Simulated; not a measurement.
**RaPd2, relaxed from a MoPt2-type start to space group I4/mmm (read at 0.02 Å)**

The computed numbers are results of LDA, scalar-relativistic (no spin polarisation) in a plane-wave PAW code at 600 eV, Γ-centred 10×10×10 mesh, 0.05 eV Gaussian smearing; PAW files: the program's generated set soft_2.

```
CELL_PARAMETERS angstrom
-2.13212 2.13212 4.28991
2.13212 -2.13212 4.28991
2.13212 2.13212 -4.28991
ATOMIC_POSITIONS crystal
Ra 0.00000 0.00000 0.00000
Pd 0.66024 0.66024 0.00000
Pd 0.33976 0.33976 0.00000
```

The structure was built from a prototype; whether the compound forms in it isn't claimed.

At this volume the pressure is -5.7 GPa, so the search was stopped short, and this level's equilibrium lies at a smaller volume.

The cell has space group I4/mmm (read at 0.01 Å). In it the stress is -5.68, -5.68, -5.61, 0.00, 0.00, 0.00 GPa and the largest force component 0.015 eV/Å. Each change below starts from this cell, without further relaxation. Stress is in GPa, positive in compression, in the order xx, yy, zz, yz, xz, xy; energies are counted from the cell above and are free energies with the smearing's entropy, which match forces and stress in a metal.

What happens when atom 2 (Pd) is moved by 0.08 Å along z?

The energy changes by 9.6 meV per cell, and the force on it along the shift is -0.252 eV/Å (−F/u = 3.15 eV/Å²). Stress: -6.05, -6.05, -5.77, 0.00, 0.00, 0.00.
| atom | Fx (eV/Å) | Fy | Fz |
| --- | --- | --- | --- |
| Ra1 | 0.000 | 0.000 | 0.142 |
| Pd2 | 0.000 | 0.000 | -0.252 |
| Pd3 | 0.000 | 0.000 | 0.110 |

Scalar-relativistic only: spin–orbit splittings of the heavy atoms' levels are missing.

Time and hardware: of two timed runs behind this (LDA single point; inputs of 3 atoms), the shorter took 23 s of wall time and the longer 38 s, on 4 threads (processor not recorded). The program was a development build.
